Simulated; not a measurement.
Collinear states of NiCl2

The calculation used DFT PBE, scalar-relativistic, plane waves, PAW.

```
CELL_PARAMETERS angstrom
5.72187 0.00000 0.00000
0.00000 5.72187 0.00000
0.00000 0.00000 3.58900
ATOMIC_POSITIONS crystal
Ni 0.00000 0.00000 0.00000
Ni 0.50000 0.50000 0.50000
Cl 0.30578 0.30578 0.00000
Cl 0.69422 0.69422 0.00000
Cl 0.80578 0.19422 0.50000
Cl 0.19422 0.80578 0.50000
```

```json
{
 "plane-wave cutoff": "420 eV",
 "Γ-centred k-mesh": "6×6×10",
 "occupation rule": "Gaussian smearing, 0.01 eV",
 "list of starting moments (μB, in atom order)": "2 2 0 0 0 0",
 "check for lower electronic states after the SCF": "off"
}
```

Signs run over the atoms with starting moments. The large starts are 3.5 3.5 0 0 0 0 μB. The small starts are 0.5 0.5 0 0 0 0 μB. Site moments are spin moments in atom-centred spheres that scale with the neighbour distance. The states are those that the runs reached from these starts; a lower one can exist.

Question: Starts tried: no spin; ferromagnetic; large parallel starting moments; antiferromagnetic in the cell, signs +-; small parallel starting moments. Which state comes out lowest, and what are the moments?

Answer: The lowest state is antiferromagnetic, reached from the start “antiferromagnetic in the cell, signs +-”, with site moments (μB) Ni +1.36, Ni -1.36, Cl -0.05 (×2), Cl +0.05 (×2).

| start | ends | energy above lowest (meV/atom) | site moments (μB) | gap on mesh (eV) | P (GPa) |
| --- | --- | --- | --- | --- | --- |
| no spin | non-magnetic | 114 | none over 0.05 | metal | -3.5 |
| ferromagnetic | ferromagnetic | 49.5 | Ni +1.53 (×2), Cl +0.19 (×4) | 0.07 | 0.0 |
| large parallel starting moments | ferromagnetic | 49.5 | Ni +1.53 (×2), Cl +0.19 (×4) | 0.07 | 0.0 |
| antiferromagnetic in the cell, signs +- | antiferromagnetic | 0.00 | Ni +1.36, Ni -1.36, Cl -0.05 (×2), Cl +0.05 (×2) | 0.43 | -1.1 |
| small parallel starting moments | ferromagnetic | 108 | Ni +0.19 (×2) | metal | -3.2 |

Cost: 5 runs of about 10 core-minutes in all, on Arm Neoverse V1 (shared hosts).